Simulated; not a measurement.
## Li2Pt: zone-centre modes at 10 GPa

Method: DFT PBEsol, scalar-relativistic, plane waves, PAW. Settings: 420 eV plane-wave cutoff, Γ-centred 12×12×16 mesh, Fermi-Dirac smearing of 0.15 eV. No spin polarisation. Phonons by linear response, acoustic sum rule imposed.

The cell, relaxed at 10 GPa:
```yaml
crystal:
  lattice:
    - [3.95182, 0.00000, 0.00000]
    - [-1.97591, 3.42237, 0.00000]
    - [0.00000, 0.00000, 2.60108]
  atoms:
    - { symbol: Li, position: [0.33333, 0.66667, 0.50000] }
    - { symbol: Li, position: [0.66667, 0.33333, 0.50000] }
    - { symbol: Pt, position: [0.00000, 0.00000, 0.00000] }
```

In a metal, frequencies and elastic constants depend on the k mesh and the smearing, soft modes and shear constants most. Spin–orbit coupling is left out, which can shift energies with elements as heavy as these. Other phases may be more stable at this pressure.

Q: Is this structure stable against zone-centre distortions?

A: Yes, at Γ: no optical mode is imaginary. Strains and other wave vectors aren't tested by this run.

Q: List the optical modes at Γ (i marks imaginary ones).

A:
```json
{"frequency (meV)": "9.3", "degeneracy": "1"}
{"frequency (meV)": "32.6", "degeneracy": "1"}
{"frequency (meV)": "41.8", "degeneracy": "2"}
{"frequency (meV)": "70.9", "degeneracy": "2"}
```

Cost: 1 run of about 1.1 core-minutes, on Intel Xeon Platinum 8488C (Sapphire Rapids) (shared hosts).